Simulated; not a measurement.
Given:

BN:
```cif
data_BN
_chemical_formula_sum 'B1 N1'
_space_group_name_H-M_alt 'P 1'
_space_group_IT_number 1
_cell_length_a 2.54259
_cell_length_b 2.54259
_cell_length_c 2.54259
_cell_angle_alpha 60.000
_cell_angle_beta 60.000
_cell_angle_gamma 60.000
loop_
_space_group_symop_operation_xyz
  'x, y, z'
loop_
_atom_site_label
_atom_site_type_symbol
_atom_site_fract_x
_atom_site_fract_y
_atom_site_fract_z
_atom_site_occupancy
B1 B 0.00000 0.00000 0.00000 1
N1 N 0.25000 0.25000 0.25000 1
```

This is the HSE06-relaxed structure.

Q: All from plane-wave PAW HSE06, unless another level is named. Give the Bader charges.

A: B +2.24, N -2.24 e.

Space group F-43m (zinc blende). The cell was relaxed with HSE06 under the symmetry of its start.

Potentials: the earlier of the program's two PAW sets. The files were generated under PBE; for other functionals the program regenerates the frozen cores, and for LDA and PBEsol the local potential too.
